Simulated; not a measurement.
LiNbO₃ in space group R3c (No. 161; Li on 6a, Nb on 6a, O on 18b) at seven volumes, PBE (plane waves, PAW), shape and atoms relaxed at each. One row is withheld.

| V (Å³/atom) | P (GPa) | gap on the k-mesh (eV) |
|---|---|---|
| 9.917 | 12.34 | 3.63 |
| 10.244 | ? | ? |
| 10.571 | 3.41 | 3.58 |
| 10.898 | 0.00 | 3.56 |
| 11.225 | -2.74 | 3.54 |
| 11.552 | -4.84 | 3.53 |
| 11.879 | -6.26 | 3.51 |

Fit the shown pressures and predict the withheld one.

P = (3/2)B₀(x^(7/2) − x^(5/2))[1 + (3/4)(B′ − 4)(x − 1)] with x = (V₀/V)^(2/3). Least squares on the six rows gives V₀ = 10.898 Å³/atom, B₀ = 97.6 GPa, B′ = 6.35. At V = 10.244, x = 1.0421 and P = 7.34 GPa. The run itself gave 7.53 GPa.

Do the same for the gap.

A parabola in y = ln(V/V₀) gives E_g = 3.56 + (-0.6)y + (1)y² eV; at y = -0.0619 that is 3.60 eV. The run gave 3.60 eV.

The PBE relaxation kept the symmetry of its start. No spin polarisation was allowed. Scalar-relativistic: spin–orbit coupling is off unless named, which matters more the heavier the elements.

Potentials: the earlier of the program's two PAW sets.
